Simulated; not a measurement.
# How far is this CdAg from the hull?

Computed with DFT PBE, scalar-relativistic, plane waves, PAW. All cells share a 420 eV cutoff and Γ-centred k meshes spaced at most about 0.3 Å⁻¹ (about 0.25 or finer for metals, 2π included). No spin polarisation.

Formation energies are uncorrected and refer to the elements' standard structures at the same level.

Temperature and zero-point effects are left out.

The competitors are the elements and 4 reference phases of this chemical system (from databases or known types: Cd3Ag, Cd8Ag5, CdAg, CdAg3), relaxed at the same level; other known phases may be missing.

The candidate was reached from: GaP type (F-43m).

Space group F-43m (No. 216). a = 6.370 Å, b = 6.370 Å, c = 6.370 Å, α = 90.00°, β = 90.00°, γ = 90.00°
| atom | site | symmetry | x | y | z |
| --- | --- | --- | --- | --- | --- |
| Cd | 4a | -43m | 0.0000 | 0.0000 | 0.0000 |
| Ag | 4c | -43m | 0.2500 | 0.2500 | 0.2500 |

Question: Is it stable, and against what?

Answer: Not the lowest form: another structure of the same formula lies lower. Its formation energy is 0.439 eV/atom. The lowest competing phase at this composition is this:

```
phase      space group  source  share of atoms  ΔE_f (eV/atom)
 CdAg  Pm-3m (No. 221)     COD          1.0000          -0.065
```

The candidate lies 0.50 eV/atom above this phase. The candidate matches no cell in the subsets of the Crystallography Open Database and the Materials Project at hand. A phase this far over the hull is unlikely to be made. It has the zinc blende type.
